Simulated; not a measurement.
BeSe (zinc blende, F-43m) at seven volumes, plane-wave PAW PBE, scaled uniformly. One row is withheld.

```csv
V (Å³/atom),P (GPa)
15.789,8.51
16.310,5.25
16.831,?
17.351,0.00
17.872,-2.09
18.392,-3.91
18.913,-5.47
```

Problem. Fit the shown pressures and predict the withheld one.

Solution. P = (3/2)B₀(x^(7/2) − x^(5/2))[1 + (3/4)(B′ − 4)(x − 1)] with x = (V₀/V)^(2/3). Least squares on the six rows gives V₀ = 17.352 Å³/atom, B₀ = 75.1 GPa, B′ = 3.88. At V = 16.831, x = 1.0205 and P = 2.43 GPa. The run itself gave 2.43 GPa.

The PBE relaxation started from a rhombohedral cell of the α-GeTe type and ended in cubic zinc blende. The volume moved by 28 % from the start of the relaxation.

Potentials: the later of the program's two PAW sets.
